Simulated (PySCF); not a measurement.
**F2Ga+ (SMILES [F][Ga+][F]): values from several kinds of calculation**

```json
[
 {"quantity": "highest occupied level", "value": "-24.44 eV", "level": "HF/def2-TZVPD, PySCF", "conditions": "[1]"},
 {"quantity": "highest occupied level", "value": "-19.20 eV", "level": "PBE0/def2-TZVPD, PySCF", "conditions": "[2]"},
 {"quantity": "mean static polarisability", "value": "14.4 bohr³", "level": "HF/def2-TZVPD, PySCF", "conditions": "[1]"},
 {"quantity": "mean static polarisability", "value": "17.6 bohr³", "level": "PBE0/def2-TZVPD, PySCF", "conditions": "[2]"},
 {"quantity": "orbital gap", "value": "17.48 eV", "level": "HF/def2-TZVPD, PySCF", "conditions": "[1]"},
 {"quantity": "orbital gap", "value": "8.60 eV", "level": "PBE0/def2-TZVPD, PySCF", "conditions": "[2]"}
]
```

[1] gas phase, geometry B3LYP-D3(BJ)/def2-TZVP. [2] gas phase, geometry PBE0-D3(BJ)/def2-TZVP.

Each value carries the errors of the level beside it; levels differ from row to row.
